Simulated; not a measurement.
The cell whose phonons are given is a generated cell of ScPd: the first start was made by placing the elements on the sites of a structure type, and the end was not matched to a known phase here, so it may be hypothetical.

Phonons of a relaxed structure of ScPd by density-functional perturbation theory (low response-accuracy setting, no LO–TO term) at Γ and zone-boundary points with q components 0 or ½ of the primitive reciprocal vectors. Computed with PBEsol (plane waves to 420 eV, PAW, scalar-relativistic). Γ-centred k-mesh 8×8×8, Fermi–Dirac smearing 0.05 eV. The values are rounded to 5 cm⁻¹; in metals and narrow-gap cells they move by 10 % and more with mesh and smearing.

```yaml
crystal:
  lattice:
    - [5.23603, 0.00000, 0.00000]
    - [0.00000, 5.23603, 0.00000]
    - [0.00000, 0.00000, 5.23603]
  atoms:
    - { symbol: Sc, position: [0.83535, 0.83535, 0.83535] }
    - { symbol: Sc, position: [0.33535, 0.66465, 0.16465] }
    - { symbol: Sc, position: [0.16465, 0.33535, 0.66465] }
    - { symbol: Sc, position: [0.66465, 0.16465, 0.33535] }
    - { symbol: Pd, position: [0.16375, 0.16375, 0.16375] }
    - { symbol: Pd, position: [0.66375, 0.33625, 0.83625] }
    - { symbol: Pd, position: [0.83625, 0.66375, 0.33625] }
    - { symbol: Pd, position: [0.33625, 0.83625, 0.66375] }
```

Space group P2₁3 (No. 198), AFLOW prototype AB_cP8_198_a_a (B20, as in FeSi).

Question: Are there soft modes? Where, and how strong?

Answer: No instability shows at these points (nothing beyond 15i cm⁻¹, the threshold used here). The lowest modes at X are real but very soft, so a change of mesh or smearing might turn them imaginary. Other wavevectors were not sampled, so this does not prove stability.

Question: Give the phonon wavenumbers.

Answer: 
| q | wavenumbers (cm⁻¹; i marks imaginary) |
|---|---|
| Γ | 0 (×3), 50 (×3), 65 (×2), 90 (×3), 95, 160, 165 (×3), 190 (×2), 225 (×3), 230 (×3) |
| X (½, 0, 0) | 15 (×2), 35 (×2), 65 (×2), 80 (×2), 100 (×4), 165 (×2), 170 (×2), 180 (×2), 205 (×2), 230 (×2), 245 (×2) |
| M (½, ½, 0) | 30 (×2), 70 (×2), 80 (×2), 90 (×2), 95 (×4), 145 (×2), 155 (×2), 205 (×2), 220 (×2), 225 (×2), 250 (×2) |
| R (½, ½, ½) | 80 (×4), 85 (×4), 100 (×4), 165 (×4), 175 (×4), 255 (×4) |

No spin polarisation in the result.
